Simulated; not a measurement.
SrTl: a sublattice moved along a line

Level of theory: DFT PBE, scalar-relativistic, plane waves, PAW. The runs took a 420 eV cutoff, a Γ-centred 12×12×12 mesh and Gaussian smearing (0.15 eV). Spin–orbit coupling is left out, which can shift energies with elements as heavy as these. No spin polarisation. Energies are free energies at this smearing, counted from the undisturbed cell; pressure is positive in compression.

The undisturbed cell (as given, not relaxed at this level; it stands at 1.7 GPa, and it needn't be the usual structure):

```
Sr Tl
1.0
     4.03200    0.00000    0.00000
     0.00000    4.03200    0.00000
     0.00000    0.00000    4.03200
Sr Tl
1 1
Direct
  0.00000 0.00000 0.00000
  0.50000 0.50000 0.50000
```

Every Sr atom is moved by x along the Cartesian unit vector (-1.000, 0.000, 0.000); the cell and all other atoms stay fixed. The cell is metallic on the mesh throughout.

```
  x (Å)  ΔE (meV/cell) force along x on the moved atoms (eV/Å)
-0.5000          256.4                                     1.01
-0.2500           64.9                                     0.52
 0.0000            0.0                                     0.00
 0.1250           16.3                                    -0.26
 0.3750          145.4                                    -0.77
```

Cost: 5 of the runs behind this (PBE single point; inputs of 2 atoms) took 5 to 20 s of wall time each (median 19 s), on one thread (processor not recorded). Launch command: `dft run input.yaml --threads 1 --pin off --max-ram 1228MiB --backend cpu --events-out ev --progress --plain --runs-dir out`. The program was a development build.
